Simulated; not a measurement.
Al$_{2}$O$_{3}$:
```
CELL_PARAMETERS angstrom
      2.37940     1.37375     4.33163
     -2.37940     1.37375     4.33163
      0.00000    -2.74750     4.33163
ATOMIC_POSITIONS crystal
  Al 0.35191 0.35191 0.35191
  Al 0.14809 0.14809 0.14809
  Al 0.64809 0.64809 0.64809
  Al 0.85191 0.85191 0.85191
  O  0.55636 0.94364 0.25000
  O  0.25000 0.55636 0.94364
  O  0.94364 0.25000 0.55636
  O  0.44364 0.05636 0.75000
  O  0.75000 0.44364 0.05636
  O  0.05636 0.75000 0.44364
```

Relaxed with r²SCAN.

### Question
Give charges and volumes of the independent atoms from Bader basins, r²SCAN (plane waves, PAW).

### Answer


```
atom  Bader charge (e)  Bader volume (Å³)
----  ----------------  -----------------
Al1              +2.59                3.2
O5               -1.73               12.1
```

Space group R-3c (corundum). Symmetry was held in the r²SCAN relaxation.

Potentials: the later of the program's two PAW sets.
